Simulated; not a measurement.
Data:

MgO:
```cif
data_Mg24O24
_chemical_formula_sum 'Mg24 O24'
_space_group_name_H-M_alt 'R-3m :H'
_space_group_IT_number 166
_space_group_name_Hall '-R 3 2"'
_cell_length_a 2.96064
_cell_length_b 2.96064
_cell_length_c 59.24049
_cell_angle_alpha 90.000
_cell_angle_beta 90.000
_cell_angle_gamma 120.000
loop_
_atom_site_label
_atom_site_type_symbol
_atom_site_symmetry_multiplicity
_atom_site_Wyckoff_symbol
_atom_site_fract_x
_atom_site_fract_y
_atom_site_fract_z
_atom_site_occupancy
Mg1 Mg 6 c 0.00000 0.00000 0.37564 1
Mg2 Mg 6 c 0.00000 0.00000 0.20770 1
Mg3 Mg 6 c 0.00000 0.00000 0.08461 1
Mg4 Mg 3 b 0.00000 0.00000 0.50000 1
Mg5 Mg 3 a 0.00000 0.00000 0.00000 1
O1 O 6 c 0.00000 0.00000 0.14615 1
O2 O 6 c 0.00000 0.00000 0.43846 1
O3 O 6 c 0.00000 0.00000 0.31288 1
O4 O 6 c 0.00000 0.00000 0.26918 1
```
(The calculation used a cell of 16 atoms; values per cell refer to that cell.)

This is the r²SCAN-relaxed structure.

Task: All from r²SCAN in a plane-wave PAW code, unless another level is named. Estimate the Bader charges.

Result: Mg +1.74, O -1.74 e.

The workflow started from a Materials Project entry (that database holds measured and hypothetical structures alike); the Crystallography Open Database copy checked does not list it. It is not the phase usual at ambient conditions (space group No. 225). The r²SCAN relaxation kept the symmetry of its start; whether a distortion lowers the energy is not shown.

Potentials: the later of the program's two PAW sets.
